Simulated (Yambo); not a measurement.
Yambo input for SiO₂ (space group Cc, No. 9) (a = 5.014 Å, b = 5.014 Å, c = 8.320 Å, α = 90.83°, β = 90.83°, γ = 119.60°), on PBEsol (pw.x of Quantum ESPRESSO, ONCV potentials, without SOC) wavefunctions on a 4×4×2 mesh:

```
optics
chi
dipoles
kernel
FFTGvecs= 40 Ry
Chimod= "HARTREE"
NGsBlkXd= 3 Ry
% QpntsRXd
 1 | 1 |
%
% BndsRnXd
 1 | 138 |
%
GrFnTpXd= "R"
% EnRngeXd
 0.0 | 20.0 | eV
%
% DmRngeXd
 0.2 | 0.2 | eV
%
CGrdSpXd= 50
ETStpsXd= 161
% LongDrXd
 0.0 | 1.0 | 0.0 |
%
```

First lines of the file o-*.eps_q1_inv_rpa_dyson:

```
Absorption @ Q(1):   0.00000000     1.00000000     0.00000000    [q->0 direction]
#
# [ X ] Hartree size     :  111
# [GEN] GF Energies     : Perdew, Burke & Ernzerhof SOL(X)+Perdew, Burke & Ernzerhof SOL(C)
# [GEN] Green`s Function     : Retarded
#
# [GEN] Gauge     : Length
# [GEN] [r,Vnl] included     : yes
#
#    E[1] [eV]     Im(eps)     Re(eps)     Im(eps_o)     Re(eps_o)
#
     0.000000     0.10284E-14     2.138083     -0.40029E-18     2.289435
     0.125000     0.361367E-3     2.138196     0.417450E-3     2.289565
     0.250000     0.723330E-3     2.138535     0.835580E-3     2.289956
     0.375000     0.001086     2.139099     0.001255     2.290609
     0.500000     0.001451     2.139891     0.001677     2.291523
     0.625000     0.001819     2.140912     0.002101     2.292702
     0.750000     0.002189     2.142162     0.002529     2.294146
     0.875000     0.002563     2.143645     0.002961     2.295859
     1.000000     0.002942     2.145363     0.003398     2.297843
     1.125000     0.003325     2.147318     0.003840     2.300101
     1.250000     0.003714     2.149514     0.004289     2.302638
     1.375000     0.004110     2.151955     0.004746     2.305457
     1.500000     0.004513     2.154645     0.005211     2.308563
     1.625000     0.004924     2.157589     0.005685     2.311962
     1.750000     0.005344     2.160793     0.006169     2.315660
     1.875000     0.005773     2.164261     0.006664     2.319663
     2.000000     0.006214     2.168000     0.007171     2.323979
     2.125000     0.006666     2.172018     0.007692     2.328616
     2.250000     0.007131     2.176321     0.008228     2.333582
     2.375000     0.007611     2.180920     0.008780     2.338887
     2.500000     0.008105     2.185821     0.009349     2.344541
     2.625000     0.008617     2.191037     0.009937     2.350556
     2.750000     0.009147     2.196577     0.010546     2.356945
     2.875000     0.009696     2.202453     0.011177     2.363719
     3.000000     0.010268     2.208678     0.011833     2.370895
     3.125000     0.010863     2.215267     0.012516     2.378488
     3.250000     0.011484     2.222235     0.013228     2.386516
     3.375000     0.012133     2.229597     0.013972     2.394996
     3.500000     0.012813     2.237374     0.014751     2.403951
     3.625000     0.013527     2.245585     0.015568     2.413402
     3.750000     0.014278     2.254251     0.016427     2.423375
     3.875000     0.015070     2.263397     0.017332     2.433896
     4.000000     0.015906     2.273049     0.018287     2.444996
```
(The file goes on to the top of the energy range.) Convergence of the RPA response with its 4×4×2 mesh was not tested.

Geometry of the Materials Project entry, not relaxed at this level.

This is not the ordinary phase of the substance.
